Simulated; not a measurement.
Data:

IrO₂:
Space group P4₂/mnm (No. 136); a = b = 4.487 Å, c = 3.162 Å, α = β = γ = 90.00°

```
atom  site  symmetry       x       y       z
----  ----  --------  ------  ------  ------
Ir      2a      m.mm  0.0000  0.0000  0.0000
O       4f      m.2m  0.3087  0.3087  0.0000
```

This is the r²SCAN-relaxed structure.

### Question
All from r²SCAN in a plane-wave PAW code, unless another level is named. Predict the bulk modulus (Birch–Murnaghan fit).

### Answer
291 GPa.

### Question
Give the highest zone-centre frequency.

### Answer
753 cm⁻¹.

Space group P4_2/mnm (rutile). The r²SCAN relaxation kept the symmetry of its start; of distortions, only those at the zone centre were tested. No spin polarisation was allowed. The volume moved by -15 % from the start of the relaxation. As this level gives no gap, phonon frequencies hold no LO–TO term and depend on the k-mesh and smearing (Fermi–Dirac, 0.1 eV here). Scalar-relativistic: spin–orbit coupling is off unless named, which matters more the heavier the elements.

Potentials: the later of the program's two PAW sets.
